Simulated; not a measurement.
Ag:
```
Ag
1.0
    2.86838     0.00000     0.00000
   -1.43419     2.48409     0.00000
    0.00000     0.00000     4.68564
Ag
2
Cartesian
  0.00000   1.65606   1.17141
  1.43419   0.82803   3.51423
```

Relaxed with PBEsol. Special points in fractions of this cell's reciprocal vectors: Γ (0.000, 0.000, 0.000); M (0.500, 0.000, 0.000); K (0.333, 0.333, 0.000); A (0.000, 0.000, 0.500); L (0.500, 0.000, 0.500); H (0.333, 0.333, 0.500).

**Question.** List the band energies nearest the Fermi level at these points for DFT-PBEsol with spin–orbit coupling with PAW potentials.

**Answer.** In eV from the Fermi level; about four levels below and three above (degenerate sets whole), none deeper than 8.9 eV; points with the same levels are listed once.

```tsv
k	below	above
Γ	-2.86 -2.86 -0.52 -0.52	3.73 3.73 15.59 15.59
M	-2.85 -2.85 -2.61 -2.61	0.11 0.11 1.62 1.62
K	-3.03 -3.03 -3.01 -3.01	3.18 3.18 3.19 3.19
A	-3.24 -3.24 -3.24 -3.24	11.26 11.26 11.26 11.26
L	-2.72 -2.72 -2.72 -2.72	0.69 0.69 0.69 0.69
H	-2.99 -2.99 -2.91 -2.91	4.07 4.07 4.19 4.19
```

Space group P6_3/mmc (hcp (Mg type)). The workflow started from a Materials Project entry (that database holds measured and hypothetical structures alike); the Crystallography Open Database files this formula in space group No. 194, but the cells were not matched. It is not the phase usual at ambient conditions (space group No. 225). The PBEsol relaxation kept the symmetry of its start; whether a distortion lowers the energy is not shown. The run is not spin-polarised.

Potentials: the earlier of the program's two PAW sets. The files were generated under PBE; for other functionals the program regenerates the frozen cores, and for LDA and PBEsol the local potential too.
